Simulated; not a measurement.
Relaxed hypothetical Ta$_{2}$N (anti-CdI2 type):

```
CELL_PARAMETERS angstrom
      3.05057     0.00000     0.00000
     -1.52528     2.64187     0.00000
      0.00000     0.00000     4.79877
ATOMIC_POSITIONS crystal
  N  0.00000 0.00000 0.00000
  Ta 0.33333 0.66667 0.25528
  Ta 0.66667 0.33333 0.74472
```

In this cell atom 3 (Ta, nearest neighbour N at 2.145 Å; its periodic images, 3.1 Å or more away, move with it) is moved by s along Cartesian x, unit vector (1.000, 0.000, 0.000); all other atoms and the cell stay fixed.

Calculation: PBEsol-D3(BJ) (plane waves to 420 eV, PAW, scalar-relativistic). k mesh 14×14×8 (Γ-centred), Fermi-Dirac smearing 0.05 eV. Energies are smeared free energies. Left out: 2 of 11 points, with atoms too close for the PAW data. With partly filled bands, energies and forces of such displacements shift with the k mesh and the smearing. Spin-orbit coupling is left out, though Ta is heavy. Ta2N is run without spin polarisation. Ta2N was placed on the CdI2 prototype; in this space group it isn't among the measured cells at hand, so it is a hypothetical phase, unless it forms under other conditions. Ta2N was relaxed with its symmetry unable to fall. The zero of ΔE is the undisplaced structure. The last digit holds for this mesh only.

```csv
s (Å),ΔE (meV/cell)
-0.512,withheld
-0.384,662.3
-0.256,280.7
-0.128,67.7
0.000,0.0
0.128,67.7
0.256,280.7
0.384,662.3
0.512,withheld
```

**Question.** Fit an even polynomial form (powers 2, 4, 6) to the given rows and predict ΔE at s = -0.512.

**Answer.** Least squares on the 7 given rows: ΔE = (4077)·s² + (3405)·s⁴ + (-4042)·s⁶, in meV/cell with s in Å; root-mean-square residual 0.03 meV/cell. At -0.512 the fit gives 1229.9 meV/cell; the calculation gives 1228.5 meV/cell, so the extrapolation is off by 1.4 (+0.1 %). The quadratic term alone would give 1068.8 meV/cell.

(For displaced atoms, the force is minus the slope of the energy, and its curvature is a force constant, which sets phonon frequencies.)
